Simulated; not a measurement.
hypothetical NbAs (CsCl type)

```yaml
crystal:
  lattice:
    - [3.18021, 0.00000, 0.00000]
    - [0.00000, 3.18021, 0.00000]
    - [0.00000, 0.00000, 3.18021]
  atoms:
    - { symbol: Nb, position: [0.00000, 0.00000, 0.00000] }
    - { symbol: As, position: [0.50000, 0.50000, 0.50000] }
```

Calculation: PBEsol (plane waves to 420 eV, PAW, scalar-relativistic). Harmonic phonons by density-functional perturbation theory on a 16×16×16 k mesh, in cm⁻¹ and rounded to 5; i marks imaginary ones, q is in fractions of the reciprocal vectors of the cell shown, and the three acoustic modes at Γ are left out. NbAs is run without spin polarisation. NbAs was placed on the CsCl prototype; in this space group it isn't among the measured cells at hand, so it is a hypothetical phase, unless it forms under other conditions. NbAs was relaxed with its symmetry unable to fall.

Problem. Is the structure dynamically stable at Γ, X = (0.5, 0.0, 0.0), M = (0.5, 0.5, 0.0), R = (0.5, 0.5, 0.5)?

Solution. No imaginary mode at these points (lowest 105 cm⁻¹ at M = (0.5, 0.5, 0.0)); other wave vectors were not tested.

Problem. Predict the phonon wavenumbers at Γ, X = (0.5, 0.0, 0.0), M = (0.5, 0.5, 0.0), R = (0.5, 0.5, 0.5).

Solution. 
```json
[
 {"q": "Γ", "wavenumbers (cm⁻¹)": "175 (×3)"},
 {"q": "X = (0.5, 0.0, 0.0)", "wavenumbers (cm⁻¹)": "120 (×2), 160 (×2), 185, 205"},
 {"q": "M = (0.5, 0.5, 0.0)", "wavenumbers (cm⁻¹)": "105, 130 (×2), 170, 175 (×2)"},
 {"q": "R = (0.5, 0.5, 0.5)", "wavenumbers (cm⁻¹)": "115 (×3), 205 (×3)"}
]
```
